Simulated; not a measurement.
A run. Input:

Input:
```yaml
crystal:
  lattice:
    - [4.5445, 1.248, 0.0]
    - [-4.5445, 1.248, 0.0]
    - [-0.49731, 0.0, 4.07376]
  atoms:
    - { symbol: C, position: [0.444315, 0.555685, 0.12674] }
    - { symbol: C, position: [0.222855, 0.777145, 0.580969] }
    - { symbol: C, position: [0.28731, 0.71269, 0.94044] }
    - { symbol: C, position: [0.059021, 0.940979, 0.65259] }
    - { symbol: C, position: [0.555685, 0.444315, 0.87326] }
    - { symbol: C, position: [0.777145, 0.222855, 0.419031] }
    - { symbol: C, position: [0.71269, 0.28731, 0.05956] }
    - { symbol: C, position: [0.940979, 0.059021, 0.34741] }
kpoints:
  mp_grid: { grid: [10, 10, 6] }
hamiltonian:
  xc: r2scan
  pseudopotentials: { kind: paw }
scf:
  occupations: { method: gaussian, width: 0.05 }
relax:
  f_tol: 0.02
  max_steps: 150
  cell: {}
output: { eigenvalues: true }
```

Output (shortened):

```
Pseudopotential: C, paw, valence charge 4
Functional definition: r2SCAN
Crystal: 8 atoms, lattice volume = 46.209 Å³
Basis set: ecut = 500 eV, 1187 PW (Γ), exchange–correlation on 144×144×120 points (64 copies of the dense FFT grid, shifted against one another)
Bands: 24, of which v1, the nominal top of the filled ones, is band 16 counted from 1 (15 counted from 0)
Symmetry: 4 space group operations
Space group: C2/m (ITA 12), of the structure as read, at distance tolerance 3.6e-5 Å
k-points: 172 of 600
SCF 1 converged in 7 iterations: F = -2010.759663 eV  dr2 = 1.28e-8
relax step   1: F+E_penalty+E_count = -2010.75966265 eV  Δ(F+E_penalty+E_count) = +0.000e0 eV  max|allowed force component| = 3.015e0 eV/Å  Δτ_max = 0.0000 Å  P = +8.948 GPa  Ω = 46.209 Å³  (7 SCF iters, dr2 threshold 1.00e-7 eV, accepted)
Crystal: 8 atoms, lattice volume = 46.962 Å³
Basis set: ecut = 500 eV, 1201 PW (Γ), exchange–correlation on 144×144×120 points (64 copies of the dense FFT grid, shifted against one another)
SCF 2 converged in 6 iterations: F = -2010.981646 eV  dr2 = 1.04e-7
relax step   2: F+E_penalty+E_count = -2010.98164637 eV  Δ(F+E_penalty+E_count) = -2.220e-1 eV  max|allowed force component| = 9.506e-1 eV/Å  Δτ_max = 0.0413 Å  P = +2.735 GPa  Ω = 46.962 Å³  energy of the carried Pulay correction = -3.298e-4 eV  (6 SCF …
Crystal: 8 atoms, lattice volume = 47.322 Å³
Basis set: ecut = 500 eV, 1213 PW (Γ), exchange–correlation on 144×144×120 points (64 copies of the dense FFT grid, shifted against one another)
SCF 3 converged in 6 iterations: F = -2011.018732 eV  dr2 = 5.70e-8
relax step   3: F+E_penalty+E_count = -2011.01873207 eV  Δ(F+E_penalty+E_count) = -3.709e-2 eV  max|allowed force component| = 3.408e-1 eV/Å  Δτ_max = 0.0113 Å  P = -0.116 GPa  Ω = 47.322 Å³  energy of the carried Pulay correction = -4.856e-4 eV  (6 SCF …
Crystal: 8 atoms, lattice volume = 47.257 Å³
SCF 4 converged in 5 iterations: F = -2011.022838 eV  dr2 = 1.94e-7
relax step   4: F+E_penalty+E_count = -2011.02283846 eV  Δ(F+E_penalty+E_count) = -4.106e-3 eV  max|allowed force component| = 6.457e-2 eV/Å  Δτ_max = 0.0094 Å  P = +0.254 GPa  Ω = 47.257 Å³  energy of the carried Pulay correction = -4.579e-4 eV  (5 SCF …
Crystal: 8 atoms, lattice volume = 47.294 Å³
SCF 5 converged in 4 iterations: F = -2011.023089 eV  dr2 = 6.34e-8
relax step   5: F+E_penalty+E_count = -2011.02308882 eV  Δ(F+E_penalty+E_count) = -2.504e-4 eV  max|allowed force component| = 1.455e-2 eV/Å  Δτ_max = 0.0017 Å  P = -0.040 GPa  Ω = 47.294 Å³  energy of the carried Pulay correction = -4.740e-4 eV  (4 SCF …
Crystal: 8 atoms, lattice volume = 47.289 Å³
SCF 6 converged in 3 iterations: F = -2011.023103 eV  dr2 = 8.10e-8
relax step   6: F+E_penalty+E_count = -2011.02310336 eV  Δ(F+E_penalty+E_count) = -1.454e-5 eV  max|allowed force component| = 4.052e-3 eV/Å  Δτ_max = 0.0003 Å  P = +0.014 GPa  Ω = 47.289 Å³  energy of the carried Pulay correction = -4.718e-4 eV  (3 SCF …
Crystal: 8 atoms, lattice volume = 47.290 Å³
SCF 7 converged in 2 iterations: F = -2011.023105 eV  dr2 = 1.49e-8
relax step   7: F+E_penalty+E_count = -2011.02310502 eV  Δ(F+E_penalty+E_count) = -1.652e-6 eV  max|allowed force component| = 5.570e-4 eV/Å  Δτ_max = 0.0001 Å  P = +0.002 GPa  Ω = 47.290 Å³  energy of the carried Pulay correction = -4.722e-4 eV  (2 SCF …
Crystal: 8 atoms, lattice volume = 47.290 Å³
Basis set: ecut = 500 eV, 1213 PW (Γ), exchange–correlation on 144×144×128 points (64 copies of the dense FFT grid, shifted against one another)
SCF 8 converged in 5 iterations: F = -2011.023538 eV  dr2 = 7.93e-12
relax step   8: F+E_penalty+E_count = -2011.02353826 eV  Δ(F+E_penalty+E_count) = -4.332e-4 eV  max|allowed force component| = 6.010e-4 eV/Å  Δτ_max = 0.0000 Å  P = -0.009 GPa  Ω = 47.290 Å³  stress off target by 2.31e-2 GPa  SCF on the basis re-selected at …
SCF converged after 5 iterations
Stability not checked: this state was not tested for a lower state beside it, because too few of the mixer's solves of this state at the end of the SCF gave a …
Free energy (F): -2011.023538 eV
Harris-Foulkes:  -2011.023538 eV  (|F-HF|=2.05e-12)
Internal energy: -2011.023538 eV  (E = F + TS)
E sigma→0 (E₀):  -2011.023538 eV
Fermi energy:    14.151299 eV
--- Per-component energies (eV) ---
  E_band       = 99.693922
  E_kinetic    = 735.118218
  E_local      = -584.868910  (includes V_loc(G=0)·N_el)
  E_nonlocal   = 210.657115
  E_hartree    = 146.103772
  E_xc         = -382.885133
  E_vxc        = -529.249572  (∫ρ·V_xc dr)
  E_paw        = -805.540960  (= ΣΔE_a)
  E_vpaw       = -52.246829  (= ΣTr[D̂ρ^β])
  E_aug_tail   = 0.000035  (compensation charges beyond the density's cutoff)
  E_vtau       = 28.076336  (kinetic-family band-sum trace: ∫τ·v_τ [+ j·A + Jᵃ·Aᵃ] dr)
  E_ewald      = -1329.409486
  E_core_change = -0.198190  (= ΣΔE_core)
  E_smearing   =  0.000000  (= −TS)
  E_closure    = 0.000000  (closes the sum)
  Σ components = -2011.023538   (vs F -2011.023538, Δ=0.00e0)
--- Forces (eV/Å), atoms counted from 1 ---
  atom   1  C      0.00020678     0.00000000    -0.00017875
  atom   2  C     -0.00021760     0.00000000    -0.00004351
  atom   3  C      0.00014576     0.00000000    -0.00060101
  atom   4  C      0.00000953     0.00000000     0.00040053
  atom   5  C     -0.00020678     0.00000000     0.00017875
  atom   6  C      0.00021760     0.00000000     0.00004351
  atom   7  C     -0.00014576     0.00000000     0.00060101
  atom   8  C     -0.00000953     0.00000000    -0.00040053
  max |Σ_I F_I| component: 0.0 eV/Å
--- Stress (GPa, compression-positive) ---
       -0.016911       0.000000      -0.011772
        0.000000      -0.009799       0.000000
       -0.011772       0.000000      -0.000898
  P = ⅓ Tr σ = -0.0092 GPa (-0.092 kbar)
--- Band table (eV; the first three rows and the last of 172) ---
  k-point 0: bands = ["-10.1298", "-4.8956", "-4.7857", "-3.1176", "-0.4372", "1.1653", "2.5254", "4.1482", "5.9745", "6.4320", "7.9626", "9.9698", "10.7738", "11.6557", "12.0964", "12.3022", "16.8928", "17.6141", "18.2762", "19.7163", "20.3481", "20.9832", "21.7941", "22.0273"]
  k-point 1: bands = ["-9.9445", "-5.7257", "-4.6448", "-2.8807", "-0.3116", "1.0619", "2.9484", "3.8271", "6.5985", "7.2179", "8.0743", "9.5876", "10.3968", "11.2226", "11.7294", "11.7360", "17.0292", "17.9065", "18.8903", "19.6624", "20.0746", "20.8214", "21.5039", "22.5997"]
  k-point 2: bands = ["-9.4084", "-7.0760", "-4.2519", "-2.8199", "-0.7613", "1.1986", "3.1622", "5.7868", "7.0645", "8.0771", "8.2442", "8.6476", "9.7362", "10.1691", "10.9629", "10.9747", "17.2829", "18.5305", "19.3164", "19.6596", "20.3489", "20.3593", "21.7716", "23.6731"]
  k-point 171: bands = ["-8.3778", "-7.3375", "-5.9323", "-4.7665", "3.1742", "3.5317", "4.9384", "5.3614", "6.2046", "6.8647", "7.2512", "7.7699", "8.4001", "9.9872", "10.1961", "10.9206", "16.0004", "18.4681", "19.4288", "20.2545", "20.9546", "21.0896", "21.1916", "21.9733"]
--- Relaxed structure (7 steps of the walk, 7 accepted, 1 SCFs on fresh bases) ---
  F+E_penalty+E_count = -2011.02353826 eV   max|allowed force component| = 6.010e-4 eV/Å   (the final SCF, on the basis selected at the relaxed cell)
  cell:  # Å, volume = 47.2904 Å³
    - [4.581555775669072, 1.2578865480199615, -0.002192497607320708]
    - [-4.581555775669072, 1.2578865480199615, 0.0021924976073207122]
    - [-0.5033304460008328, 6.5194844614602726e-18, 4.10312114779128]
  atoms:
    - { symbol: C, position: [0.4427077546120901, 0.5572922453879101, 0.12032078837439746] }
    - { symbol: C, position: [0.22879746931334832, 0.7712025306866519, 0.5854157747155948] }
    - { symbol: C, position: [0.2856930999637816, 0.7143069000362186, 0.9405996212928212] }
    - { symbol: C, position: [0.058145102334367114, 0.9418548976656331, 0.653700215651756] }
    - { symbol: C, position: [0.5572922453879101, 0.44270775461209005, 0.8796792116256027] }
    - { symbol: C, position: [0.7712025306866518, 0.22879746931334843, 0.41458422528440503] }
    - { symbol: C, position: [0.7143069000362187, 0.28569309996378156, 0.059400378707178826] }
    - { symbol: C, position: [0.941854897665633, 0.0581451023343672, 0.34629978434824393] }
```

Cost: about 4 core-minutes (a rough figure) on shared cores.

The start of the workflow was typed in or built on a structure type; the Crystallography Open Database copy checked does not list it. It is not the phase usual at ambient conditions (space group No. 194, 227). Symmetry was held in the r²SCAN relaxation; its stability against distortions is not shown here.

Potentials: the later of the program's two PAW sets.

The program is a plane-wave DFT code.
